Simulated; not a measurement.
A run. Input:

Input:
```yaml
crystal:
  lattice:
    - [0.0, 2.2738667502, 2.2738667502]
    - [2.2738667502, 0.0, 2.2738667502]
    - [2.2738667502, 2.2738667502, 0.0]
  atoms:
    - { symbol: Hf, position: [0.0, 0.0, 0.0] }
    - { symbol: N, position: [0.5, 0.5, 0.5] }
kpoints:
  mp_grid: { grid: [15, 15, 15] }
  band_path:
    path:
      - [[0.0, 0.0, 0.0], [0.5, 0.0, 0.5], [0.625, 0.25, 0.625]]  # Γ-X-U
      - [[0.375, 0.375, 0.75], [0.0, 0.0, 0.0], [0.5, 0.5, 0.5], [0.5, 0.25, 0.75], [0.5, 0.0, 0.5]]  # K-Γ-L-W-X
    npoints: 18
basis: { xc_grid: 2 }
hamiltonian:
  xc: pbe
  pseudopotentials: { kind: paw }
scf:
  n_extra_bands: 8
  convergence: { dr2_threshold: 0.0000000001 }
  occupations: { method: gaussian, width: 0.05 }
checkpoint: { write: metal.run }
output:
  forces: true
  stress: true
  eigenvalues: true
  cutoff_correction: 700 eV
  dos:
    e_range: [-15.0, 12.0]
    de: 0.05
    nscf_kmesh: { grid: [24, 24, 24] }
    projected: { site_lists: { cell: [Hf, N] } }
```

Output (shortened):

```
Pseudopotential: Hf, paw, valence charge 26
Pseudopotential: N, paw, valence charge 5
Functional definition: PBE
Crystal: 2 atoms, lattice volume = 23.514 Å³
Basis set: ecut = 420 eV, 459 PW (Γ), exchange–correlation on 48×48×48 points (8 copies of the dense FFT grid, shifted against one another)
Bands: 24, of which v1, the nominal top of the filled ones, is band 16 counted from 1 (15 counted from 0)
Symmetry: 48 space group operations
Space group: Fm-3m (ITA 225), of the structure as read, at distance tolerance 2.9e-5 Å
k-points: 120 of 3375
SCF iter   1: F=—  HF=-16108.691270 eV  |F-HF|=—  |Δ(HF+E_count)|=         —  Δρ=5.56e-3  dr2=9.04e-3  ethr=1.77e-3  ⟨swp⟩=5.4  Hψ=12880  notcnv=0  defer=15
preconditioner: auto → Kerker (q_TF=auto, 2.857 Å⁻¹)
SCF iter   2: F=—  HF=-16108.688927 eV  |F-HF|=—  |Δ(HF+E_count)|=   2.34e-3  Δρ=1.37e-3  dr2=4.76e-4  ethr=2.91e-5  ⟨swp⟩=1.7  Hψ=4099  notcnv=0  defer=159
SCF iter   3: F=—  HF=-16108.688781 eV  |F-HF|=—  |Δ(HF+E_count)|=   1.47e-4  Δρ=7.47e-4  dr2=8.93e-5  ethr=1.53e-6  ⟨swp⟩=2.5  Hψ=3881  notcnv=0  defer=159
SCF iter   4: F=—  HF=-16108.688761 eV  |F-HF|=—  |Δ(HF+E_count)|=   1.91e-5  Δρ=3.44e-4  dr2=1.16e-5  ethr=2.88e-7  ⟨swp⟩=2.0  Hψ=4420  notcnv=0  defer=159
SCF iter   5: F=—  HF=-16108.688745 eV  |F-HF|=—  |Δ(HF+E_count)|=   1.64e-5  Δρ=7.34e-5  dr2=5.25e-7  ethr=3.76e-8  ⟨swp⟩=3.4  Hψ=5320  notcnv=0  defer=159
SCF iter   6: F=—  HF=-16108.688749 eV  |F-HF|=—  |Δ(HF+E_count)|=   4.30e-6  Δρ=9.44e-6  dr2=9.47e-9  ethr=1.69e-9  ⟨swp⟩=2.0  Hψ=4428  notcnv=0  defer=159
SCF iter   7: F=—  HF=-16108.688749 eV  |F-HF|=—  |Δ(HF+E_count)|=   1.73e-8  Δρ=3.29e-6  dr2=1.67e-9  ethr=3.06e-11  ⟨swp⟩=2.1  Hψ=4502  notcnv=0  defer=159
SCF iter   8: F=-16108.688749 eV  HF=-16108.688749 eV  |F-HF|=2.55e-11  |Δ(HF+E_count)|=   1.37e-9  Δρ=4.87e-7  dr2=2.70e-11  ethr=1.00e-12  ⟨swp⟩=7.7  Hψ=15700  notcnv=0
SCF 1 converged in 8 iterations: F = -16108.688749 eV  dr2 = 2.70e-11
NSCF: frozen V_eff on 110 k-points
NSCF: frozen V_eff on 413 k-points
SCF converged after 8 iterations
Free energy (F): -16108.688749 eV
Harris-Foulkes:  -16108.688749 eV  (|F-HF|=2.55e-11)
Internal energy: -16108.688127 eV  (E = F + TS)
E sigma→0 (E₀):  -16108.688438 eV
Entropy (-TS):   -0.000622 eV (-0.311 meV/atom)
Estimated correction to a cutoff of 700 eV: -0.006850 eV
Fermi energy:    23.444902 eV
--- Per-component energies (eV) ---
  E_band       = 166.672564
  E_kinetic    = 555.752560
  E_local      = -4775.301685  (includes V_loc(G=0)·N_el)
  E_nonlocal   = -1198.623434
  E_hartree    = 2262.122230
  E_xc         = -361.360710
  E_vxc        = -344.473280  (∫ρ·V_xc dr)
  E_paw        = -7054.436498  (= ΣΔE_a)
  E_vpaw       = 1405.073709  (= ΣTr[D̂ρ^β])
  E_aug_tail   = 0.000097  (compensation charges beyond the density's cutoff)
  E_ewald      = -5536.840688
  E_smearing   = -0.000622  (= −TS)
  E_closure    = 0.000000  (closes the sum)
  Σ components = -16108.688749   (vs F -16108.688749, Δ=0.00e0)
  [band-id]    e_kinetic+e_local+e_nonlocal+2·e_hartree+e_vxc+e_vpaw+e_augmentation_tail = 166.672428   (vs E_band 166.672564, Δ=-1.36e-4)
--- Forces (eV/Å), atoms counted from 1 ---
  atom   1  Hf     0.00000000     0.00000000     0.00000000
  atom   2  N      0.00000000     0.00000000     0.00000000
  max |Σ_I F_I| component: 0.0 eV/Å
--- Stress (GPa, compression-positive) ---
        0.004704       0.000000       0.000000
        0.000000       0.004704       0.000000
        0.000000       0.000000       0.004704
  P = ⅓ Tr σ = 0.0047 GPa (0.047 kbar)
--- Band table (eV; the first three rows and the last of 120) ---
  k-point 0: bands = ["-39.3831", "-7.7959", "-7.7959", "-7.7959", "6.0045", "10.6745", "10.6745", "10.6745", "10.7038", "10.7973", "10.7973", "10.7973", "20.4873", "20.4873", "20.4873", "23.0638", "23.0638", "23.0638", "24.9918", "25.3267", "25.3267", …
  k-point 1: bands = ["-39.3807", "-7.8381", "-7.7994", "-7.7994", "6.1006", "10.6756", "10.6780", "10.6780", "10.7059", "10.7943", "10.7943", "10.7974", "20.0278", "20.2220", "20.2220", "23.1909", "23.2150", "23.2150", "25.3265", "25.6637", "25.6637", …
  k-point 2: bands = ["-39.3739", "-7.9556", "-7.8094", "-7.8094", "6.3746", "10.6803", "10.6881", "10.6881", "10.7122", "10.7860", "10.7860", "10.7977", "19.0341", "19.6226", "19.6226", "23.4001", "23.6075", "23.6075", "26.1531", "26.5254", "26.5254", …
  k-point 119: bands = ["-39.3094", "-8.3334", "-8.3052", "-8.1012", "7.6247", "10.7204", "10.7331", "10.7346", "10.7529", "10.7551", "10.7763", "10.8172", "17.2570", "17.9281", "18.0184", "24.1616", "24.9190", "28.7215", "28.7911", "29.4757", "33.5210", …
```

Cost: about 16 core-seconds (a rough figure) on shared cores.

The PBE relaxation kept the symmetry of its start. The run is not spin-polarised. With an odd number of electrons in the cell and no spin polarisation, the count alone makes it a metal. Spin–orbit coupling is left out wherever it is not named.

Potentials: the later of the program's two PAW sets.

The program is a plane-wave DFT code.
